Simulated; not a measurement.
Data:

BaHfO3:
```
BaHfO3
1.0
    4.17483     0.00000     0.00000
    0.00000     4.17483     0.00000
    0.00000     0.00000     4.17483
Ba Hf O
1 1 3
Direct
  0.00000   0.00000   0.00000
  0.50000   0.50000   0.50000
  0.00000   0.50000   0.50000
  0.50000   0.50000   0.00000
  0.50000   0.00000   0.50000
```

This is the HSE06-relaxed structure.

Q: All from the unnamed program at the HSE06 level (PAW), unless another level is named. Estimate the smallest direct gap on the standard path.

A: 5.35 eV.

Q: Give the gap with spin–orbit coupling.

A: 5.10 eV (at the special points and the edges found without it).

Q: Predict the band gap.

A: 5.18 eV (indirect).

Q: Give the conduction-band minimum.

A: at Γ.

Q: Give the valence-band maximum.

A: at R.

Space group Pm-3m (cubic perovskite). Symmetry was held in the HSE06 relaxation. The run is not spin-polarised. The hybrid was solved on a coarse mesh, the path and, where they were found, the r²SCAN edge points; its band edges are the extreme levels among these. Spin–orbit coupling is left out wherever it is not named.

Potentials: the later of the program's two PAW sets.
